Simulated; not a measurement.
Relaxed sheet of La$_{2}$NO$_{2}$:

```
La N O
1.0
     3.79862    0.00000    0.00000
    -1.89931    3.28970    0.00000
     0.00000    0.00000   34.00000
La N O
2 1 2
Cartesian
  0.0000 2.1931 18.6473
  1.8993 1.0966 15.3527
  0.0000 0.0000 17.0000
  1.8993 1.0966 19.3783
  0.0000 2.1931 14.6217
```

Level of theory: DFT PBE+D3(BJ), scalar-relativistic, plane waves, PAW. Settings: cutoff 420 eV, Γ-centred mesh 12×12×1 on the computed 5-atom cell, Gaussian smearing of 0.10 eV; no spin polarisation. No periodic images along c.

Atoms relax at each strain; gaps are the least on the k mesh and, where one was run, the band path; stress is positive in compression; a small gap beside an unstrained semimetal counts as not resolved, since a crossing can lie between the k points. Unstrained, the gap is none (metal or semimetal) and the thickness 4.757 Å.

Q: How does it respond to biaxial strain?

A: 
```
strain (%)  ΔE (meV/cell)  σxx (N/m)  σyy (N/m)                        gap  thickness (Å)
        -4          215.0       7.82       7.82  none (metal or semimetal)          5.056
        -2           49.2       3.52       3.52  none (metal or semimetal)          4.915
        +2           43.5      -2.82      -2.82  none (metal or semimetal)          4.569
        +4          170.4      -5.24      -5.24  none (metal or semimetal)          4.359
        +7          503.3      -7.88      -7.88  none (metal or semimetal)          3.982
```

Spin-orbit coupling is left out, which matters for the bands of heavy elements. Spin polarisation was left out, and a magnetic state may lie lower. Empty f levels come out too low without a Hubbard U and can form the conduction band's edge or flat bands above it. The sheet is a generated trial structure of the M2XT2 type, which may not exist.

The stresses at ±2 % give slopes of 159 (xx) and 159 N/m (yy), which are C11 + C12 and C22 + C12 of the sheet. The energy agrees: (ΔE₊ + ΔE₋)/(ε²·A) with A = 12.50 Å² is 297 N/m, against their sum of 317 N/m. Compression by 2 % costs more than stretching (49 against 43 meV), the usual anharmonicity of bonds.

Wall time of the runs with 5 atoms in the input, where recorded: PBE+D3(BJ) relaxation (5 runs), 48 to 72 s each; PBE+D3(BJ) cell relaxation, 80 s. They ran on 2 threads of Arm Neoverse V2. Launch command: `dft run input.yaml --threads 2 --pin off --max-ram 4096MiB --backend cpu --events-out ev --progress --plain --runs-dir out`. Each time covers all that its run computed. The hosts were shared with other jobs. The program was a development build.
